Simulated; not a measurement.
Input:

Input:
```yaml
crystal:
  lattice:
    - [-1.8403977512, 1.8403977512, 1.9946326342]
    - [1.8403977512, -1.8403977512, 1.9946326342]
    - [1.8403977512, 1.8403977512, -1.9946326342]
  atoms:
    - { symbol: Hg, position: [0.5, 0.5, 0.0] }
kpoints:
  mp_grid: { grid: [16, 16, 16] }
hamiltonian:
  xc: r2scan
  pseudopotentials: { kind: paw }
scf:
  occupations: { method: gaussian, width: 0.1 }
relax:
  f_tol: 0.01
  max_steps: 60
  cell: { stress_tol: 0.008 }
output: { eigenvalues: true }
```

Output (shortened):

```
Pseudopotential: Hg, paw, valence charge 20
Functional definition: r2SCAN
Crystal: 1 atoms, lattice volume = 27.024 Å³
Basis set: ecut = 500 eV, 667 PW (Γ), exchange–correlation on 96×96×96 points (64 copies of the dense FFT grid, shifted against one another)
Bands: 14, of which v1, the nominal top of the filled ones, is band 10 counted from 1 (9 counted from 0)
Symmetry: 16 space group operations
Space group: I4/mmm (ITA 139), of the structure as read, at distance tolerance 3.0e-5 Å
k-points: 349 of 4096
SCF 1 converged in 6 iterations: F = -13827.828184 eV  dr2 = 3.92e-8
relax step   1: F+E_penalty+E_count = -13827.82818405 eV  Δ(F+E_penalty+E_count) = +0.000e0 eV  max|allowed force component| = 0.000e0 eV/Å  Δτ_max = 0.0000 Å  P = -0.262 GPa  Ω = 27.024 Å³  (6 SCF iters, dr2 threshold 1.00e-7 eV, accepted)
Crystal: 1 atoms, lattice volume = 26.870 Å³
SCF 2 converged in 4 iterations: F = -13827.828463 eV  dr2 = 8.62e-8
relax step   2: F+E_penalty+E_count = -13827.82846313 eV  Δ(F+E_penalty+E_count) = -2.791e-4 eV  max|allowed force component| = 0.000e0 eV/Å  Δτ_max = 0.0000 Å  P = -0.151 GPa  Ω = 26.870 Å³  energy of the carried Pulay correction = +5.463e-5 eV  (4 SCF …
Crystal: 1 atoms, lattice volume = 26.642 Å³
SCF 3 converged in 7 iterations: F = -13827.828682 eV  dr2 = 5.21e-9
relax step   3: F+E_penalty+E_count = -13827.82868179 eV  Δ(F+E_penalty+E_count) = -2.187e-4 eV  max|allowed force component| = 0.000e0 eV/Å  Δτ_max = 0.0000 Å  P = +0.025 GPa  Ω = 26.642 Å³  energy of the carried Pulay correction = +1.359e-4 eV  (7 SCF …
Crystal: 1 atoms, lattice volume = 26.653 Å³
SCF 4 converged in 4 iterations: F = -13827.828689 eV  dr2 = 1.04e-9
relax step   4: F+E_penalty+E_count = -13827.82868915 eV  Δ(F+E_penalty+E_count) = -7.362e-6 eV  max|allowed force component| = 0.000e0 eV/Å  Δτ_max = 0.0000 Å  P = +0.016 GPa  Ω = 26.653 Å³  energy of the carried Pulay correction = +1.318e-4 eV  (4 SCF …
Crystal: 1 atoms, lattice volume = 26.670 Å³
SCF 5 converged in 5 iterations: F = -13827.828690 eV  dr2 = 1.68e-10
relax step   5: F+E_penalty+E_count = -13827.82868966 eV  Δ(F+E_penalty+E_count) = -5.146e-7 eV  max|allowed force component| = 0.000e0 eV/Å  Δτ_max = 0.0000 Å  P = +0.001 GPa  Ω = 26.670 Å³  energy of the carried Pulay correction = +1.255e-4 eV  (5 SCF …
Crystal: 1 atoms, lattice volume = 26.671 Å³
SCF 6 converged in 9 iterations: F = -13827.828690 eV  dr2 = 2.29e-13
relax step   6: F+E_penalty+E_count = -13827.82868981 eV  Δ(F+E_penalty+E_count) = -1.493e-7 eV  max|allowed force component| = 0.000e0 eV/Å  Δτ_max = 0.0000 Å  P = +0.000 GPa  Ω = 26.671 Å³  energy of the carried Pulay correction = +1.252e-4 eV  (9 SCF iters, accepted)
Crystal: 1 atoms, lattice volume = 26.671 Å³
SCF 7 converged in 5 iterations: F = -13827.828570 eV  dr2 = 1.70e-13
relax step   7: F+E_penalty+E_count = -13827.82856983 eV  Δ(F+E_penalty+E_count) = +1.200e-4 eV  max|allowed force component| = 0.000e0 eV/Å  Δτ_max = 0.0000 Å  P = -0.004 GPa  Ω = 26.671 Å³  stress off target by 7.04e-3 GPa  SCF on the basis re-selected at …
SCF converged after 5 iterations
Stability not checked: this state was not tested for a lower state beside it, because too few of the mixer's solves of this state at the end of the SCF gave a …
Free energy (F): -13827.828570 eV
Harris-Foulkes:  -13827.828570 eV  (|F-HF|=3.64e-12)
Internal energy: -13827.827972 eV  (E = F + TS)
E sigma→0 (E₀):  -13827.828271 eV
Entropy (-TS):   -0.000597 eV (-0.597 meV/atom)
Fermi energy:    12.478073 eV
--- Per-component energies (eV) ---
  E_band       = -448.153606
  E_kinetic    = 605.231342
  E_local      = -2689.796889  (includes V_loc(G=0)·N_el)
  E_nonlocal   = 74.105695
  E_hartree    = 1147.674107
  E_xc         = -208.354561
  E_vxc        = -290.159233  (∫ρ·V_xc dr)
  E_paw        = -9972.491548  (= ΣΔE_a)
  E_vpaw       = -463.130862  (= ΣTr[D̂ρ^β])
  E_aug_tail   = 0.000373  (compensation charges beyond the density's cutoff)
  E_vtau       = 20.247736  (kinetic-family band-sum trace: ∫τ·v_τ [+ j·A + Jᵃ·Aᵃ] dr)
  E_ewald      = -2784.047564
  E_core_change = -0.148928  (= ΣΔE_core)
  E_smearing   = -0.000597  (= −TS)
  E_closure    = 0.000000  (closes the sum)
  Σ components = -13827.828570   (vs F -13827.828570, Δ=0.00e0)
--- Forces (eV/Å), atoms counted from 1 ---
  atom   1  Hg     0.00000000     0.00000000     0.00000000
  max |Σ_I F_I| component: 0.0 eV/Å
--- Stress (GPa, compression-positive) ---
       -0.002354       0.000000       0.000000
        0.000000      -0.002354       0.000000
        0.000000       0.000000      -0.007035
  P = ⅓ Tr σ = -0.0039 GPa (-0.039 kbar)
--- Band table (eV; the first three rows and the last of 349) ---
  k-point 0: bands = ["-104.4806", "-52.2999", "-52.2999", "-52.2996", "4.1657", "5.2645", "5.2645", "5.4126", "5.9263", "6.0809", "26.7815", "27.0233", "27.0649", "27.0649"]
  k-point 1: bands = ["-104.4806", "-52.3008", "-52.3000", "-52.2999", "4.2687", "5.2479", "5.3072", "5.4161", "5.9322", "6.0671", "26.6236", "26.6287", "26.7411", "26.7920"]
  k-point 2: bands = ["-104.4805", "-52.3032", "-52.3011", "-52.2999", "4.5560", "5.2011", "5.4310", "5.4419", "5.9494", "6.0358", "24.7515", "25.6502", "25.6660", "26.6628"]
  k-point 348: bands = ["-104.4793", "-52.3207", "-52.3176", "-52.3176", "4.7734", "4.7801", "6.3783", "6.4382", "6.4382", "14.7032", "15.4897", "16.9445", "16.9445", "22.1642"]
--- Relaxed structure (6 steps of the walk, 6 accepted, 1 SCFs on fresh bases) ---
  F+E_penalty+E_count = -13827.82856983 eV   max|allowed force component| = 0.000e0 eV/Å   (the final SCF, on the basis selected at the relaxed cell)
  cell:  # Å, volume = 26.6710 Å³
    - [-1.838958069484371, 1.838958069484371, 1.9716735693091212]
    - [1.838958069484371, -1.838958069484371, 1.9716735693091212]
    - [1.838958069484371, 1.838958069484371, -1.9716735693091212]
  atoms:
    - { symbol: Hg, position: [0.5, 0.5, 0.0] }
```

Cost: very roughly 110 core-seconds on shared cores.

The first step of the workflow began from a Materials Project structure, measured or hypothetical; the Crystallography Open Database copy checked does not list it. It is not the usual solid phase (space group No. 166). Symmetry was held in the r²SCAN relaxation; whether a distortion lowers the energy is not shown. The substance is a gas or liquid at ambient conditions. Scalar-relativistic: spin–orbit coupling is off unless named, which matters more the heavier the elements.

Potentials: the later of the program's two PAW sets.

The program is a plane-wave DFT code.
